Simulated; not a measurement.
RuCl₃:
```xyz
8
Lattice="5.9361 0.0000 0.0000 -2.9681 5.1408 0.0000 0.0000 0.0000 32.0000" Properties=species:S:1:pos:R:3 pbc="T T F"
Ru     0.0000     3.4272    16.0000
Ru     2.9681     1.7136    16.0000
Cl     1.9466     3.3717    17.3424
Cl     1.0214     1.7691    14.6576
Cl     3.8933     0.0000    14.6576
Cl    -1.0214     1.7691    17.3424
Cl    -1.9466     3.3717    14.6576
Cl     2.0428     0.0000    17.3424
```
The run is spin-polarised; directions of the spins, atom by atom: ↑ ↑ 0 0 0 0 0 0.
The layer is periodic in x and y and isolated along z.

Relaxed with r²SCAN+D4. Special points in fractions of this cell's reciprocal vectors: Γ (0.000, 0.000, 0.000); M (0.500, 0.000, 0.000); K (0.333, 0.333, 0.000).

Problem. List the band energies nearest the Fermi level at these points for DFT-r²SCAN+D4 with PAW potentials.

Solution. In eV from the Fermi level; about four levels below and three above (degenerate sets whole), none deeper than 8.9 eV; points with the same levels are listed once.

```csv
k,below,above
Γ ↑,-1.09 -1.09 -0.58 -0.58,1.96 1.96 2.06 2.06
M ↑,-0.96 -0.81 -0.78 -0.53,1.76 1.91 2.02
K ↑,-1.11 -0.88 -0.65 -0.65,1.95 1.96 1.96
Γ ↓,-2.19 -2.19 -0.68 -0.68 -0.12,0.01 0.01 0.17
M ↓,-0.84 -0.62 -0.30 -0.10,0.30 0.52 2.02
K ↓,-0.50 -0.50 -0.47 -0.42,0.46 0.46 2.25 2.25
```

Space group P-31m (honeycomb of octahedra). The layer was cut from a bulk entry of the Materials Project (measured or hypothetical); whether that bulk phase is the ambient one, and whether the layer has been isolated, was not checked. The cell was relaxed with r²SCAN+D4 under the symmetry of its start; its stability against distortions is not shown here. Magnetic state: ferromagnetic, chosen from 2 collinear starts compared on coarse meshes (ties went to the first, and starts can fall back to one state), not a proven ground state. Other orbital occupations within this spin state were not tried. No Hubbard U is applied. Spin–orbit coupling is left out wherever it is not named.

Potentials: the later of the program's two PAW sets.
